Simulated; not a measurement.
NbSnSe:
```cif
data_Nb2Se2Sn2
_chemical_formula_sum 'Nb2 Sn2 Se2'
_space_group_name_H-M_alt 'P4/nmm :1'
_space_group_IT_number 129
_space_group_name_Hall 'P 4ab 2ab -1ab'
_cell_length_a 3.88524
_cell_length_b 3.88524
_cell_length_c 7.92278
_cell_angle_alpha 90.000
_cell_angle_beta 90.000
_cell_angle_gamma 90.000
loop_
_space_group_symop_operation_xyz
  'x, y, z'
  '-y+1/2, x+1/2, z'
  '-x, -y, z'
  'y+1/2, -x+1/2, z'
  'x+1/2, -y+1/2, -z'
  '-y, -x, -z'
  '-x+1/2, y+1/2, -z'
  'y, x, -z'
  '-x+1/2, -y+1/2, -z'
  'y, -x, -z'
  'x+1/2, y+1/2, -z'
  '-y, x, -z'
  '-x, y, z'
  'y+1/2, x+1/2, z'
  'x, -y, z'
  '-y+1/2, -x+1/2, z'
loop_
_atom_site_label
_atom_site_type_symbol
_atom_site_symmetry_multiplicity
_atom_site_Wyckoff_symbol
_atom_site_fract_x
_atom_site_fract_y
_atom_site_fract_z
_atom_site_occupancy
Nb1 Nb 2 c 0.50000 0.00000 0.27718 1
Sn1 Sn 2 a 0.00000 0.00000 0.00000 1
Se1 Se 2 c 0.00000 0.50000 0.38002 1
```

Relaxed with PBEsol.

Task: Decompose the optical modes at the zone centre into irreducible representations, and say which are infrared and Raman allowed.

Result: Point group 4/mmm: Γ_opt = 2A1g + 2A2u + B1g + 3Eg + 2Eu. Infrared: A2u, Eu. Raman: A1g, B1g, Eg.

Task: Assign frequencies (DFPT, PBEsol (plane waves, PAW)).

Result: Eu 70, B1g 94, Eg 110, Eg 126, Eu 132, A2u 169, A1g 176, A1g 201, A2u 238, Eg 241 cm⁻¹.

Subscripts of B labels follow the axes of the standard setting.

The start of the workflow was typed in or built on a structure type; neither database checked (COD, Materials Project) lists it. Whether it is the stable phase at ambient conditions was not checked. Symmetry was held in the PBEsol relaxation; whether a distortion lowers the energy is not shown. The workflow began spin-polarised and lost its moments. The volume moved by -19 % from the start of the relaxation. As this level gives no gap, phonon frequencies hold no LO–TO term and depend on the k-mesh and smearing (Fermi–Dirac, 0.1 eV here). Spin–orbit coupling is left out wherever it is not named.

Potentials: the earlier of the program's two PAW sets. The files were generated under PBE; for other functionals the program regenerates the frozen cores, and for LDA and PBEsol the local potential too.
